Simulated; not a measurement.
Cs₃Se₂O₈ in space group C2/m (No. 12; Pearson symbol mS26) under volume change, the unnamed program at the r²SCAN level (PAW), shape and atoms relaxed at each volume.

| V (Å³/atom) | E − E(relaxed) (meV/atom) | P (GPa) | gap on the k-mesh (eV) |
|---|---|---|---|
| 18.823 | 14.4 | 2.81 | 1.31 |
| 19.444 | 5.8 | 1.65 | 1.31 |
| 20.064 | 1.3 | 0.72 | 1.32 |
| 20.685 | 0.0 | 0.00 | 1.33 |
| 21.306 | 1.0 | -0.49 | 1.33 |
| 21.926 | 3.4 | -0.75 | 1.34 |

Problem. What does a third-order Birch–Murnaghan fit give for V₀, B₀ and B′?

Solution. V₀ = 20.72 Å³/atom, B₀ = 18.7 GPa, B′ = 10.2.

Problem. How does the gap respond to pressure near equilibrium?

Solution. dE_g/d ln V ≈ 0.2 eV, so dE_g/dP = −(dE_g/d ln V)/B₀ ≈ -11 meV/GPa (for the gap sampled on this mesh).

The cell holds no hydrogen, unlike the known acid salt Cs₃H(SeO₄)₂. Without that hydrogen the selenate ions are one electron short per formula unit, which leaves a moment of 1 μB, so the gap and stiffness here are not those of the real salt. The first step of the workflow began from a Materials Project structure; the Crystallography Open Database copy checked does not list it. Whether it is the stable phase at ambient conditions was not checked. The cell was relaxed with r²SCAN under the symmetry of its start; whether a distortion lowers the energy is not shown. Spin order of the final state: ferromagnetic, the only order run, not a proven ground state. Other orbital occupations within this spin state were not tried. No Hubbard U is applied. Spin–orbit coupling is left out wherever it is not named.

Potentials: the later of the program's two PAW sets.
